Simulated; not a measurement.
Data:

Sc2C:
Space group P4/nmm, origin choice 1 (No. 129); a = 3.576 Å, b = 3.576 Å, c = 6.414 Å, α = 90.00°, β = 90.00°, γ = 90.00°

```json
[
 {"atom": "Sc", "site": "2a", "symmetry": "-4m2", "x": "0.0000", "y": "0.0000", "z": "0.0000"},
 {"atom": "Sc", "site": "2c", "symmetry": "4mm", "x": "0.5000", "y": "0.0000", "z": "0.3753"},
 {"atom": "C", "site": "2c", "symmetry": "4mm", "x": "0.0000", "y": "0.5000", "z": "0.2695"}
]
```

This is the LDA-relaxed structure.

Problem. All from the unnamed program at the LDA level (PAW), unless another level is named. Give the electronic character.

Solution. metallic (no gap).

Problem. Next, the density of states at the Fermi level?

Solution. 0.47 states/eV per atom (mean over ±0.08 eV).

Problem. What about the formation energy from the elements (no fitted shifts)?

Solution. -0.088 eV/atom.

The cell is a constructed one: a structure type filled with these elements; neither database checked (COD, Materials Project) lists it. Whether it is the stable phase at ambient conditions was not checked. Symmetry was held in the LDA relaxation. At this level the phase is dynamically unstable (imaginary phonons). No spin polarisation was allowed. The references are the lowest solids computed at this level, not always the standard phases.

Potentials: the earlier of the program's two PAW sets. The files were generated under PBE; for other functionals the program regenerates the frozen cores, and for LDA and PBEsol the local potential too.
